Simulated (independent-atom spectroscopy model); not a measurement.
Calculated: specular X-ray reflectivity by Parratt recursion with Névot-Croce roughness and Henke factors; no beam divergence or background; θ is the grazing angle of incidence, not 2θ. Photon energy 17479.3 eV (λ = 0.7093 Å).

Task: A film of TiN lies on SiO₂ (density 2.2 g/cm³, roughness 0.59 nm). What thickness, density and surface roughness give this curve?

| θ (°) | log₁₀ R |
| --- | --- |
| 0.08 | -0.01 |
| 0.11 | -0.03 |
| 0.14 | -0.17 |
| 0.17 | -1.26 |
| 0.2 | -1.53 |
| 0.23 | -1.65 |
| 0.26 | -2.82 |
| 0.29 | -2.56 |
| 0.32 | -2.45 |
| 0.35 | -3.13 |
| 0.38 | -3.89 |
| 0.41 | -3.17 |
| 0.44 | -3.40 |
| 0.47 | -4.75 |
| 0.5 | -4.14 |
| 0.53 | -3.87 |
| 0.56 | -4.34 |
| 0.59 | -6.07 |
| 0.62 | -4.62 |
| 0.65 | -4.60 |
| 0.68 | -5.26 |
| 0.71 | -5.70 |
| 0.74 | -5.18 |
| 0.77 | -5.33 |
| 0.8 | -5.97 |
| 0.83 | -5.96 |
| 0.86 | -5.78 |
| 0.89 | -6.03 |
| 0.92 | -6.46 |
| 0.95 | -6.40 |
| 0.98 | -6.40 |
| 1.01 | -6.67 |
| 1.04 | -6.92 |
| 1.07 | -6.93 |
| 1.1 | -7.03 |
| 1.13 | -7.26 |
| 1.16 | -7.43 |
| 1.19 | -7.51 |
| 1.22 | -7.65 |
| 1.25 | -7.85 |

Result: The curve was made with thickness 17.8 nm, density 4.69 g/cm³ and roughness 0.95 nm. In a fit the fringe spacing fixes the thickness, the fringe contrast, and the critical angle where the film's is the higher one, the density, and the decay at high angle the roughness. Three successive clear minima on this grid, from 0.71° to 0.92°, give λ/(2Δsin θ) ≈ 19 nm without a refraction correction.
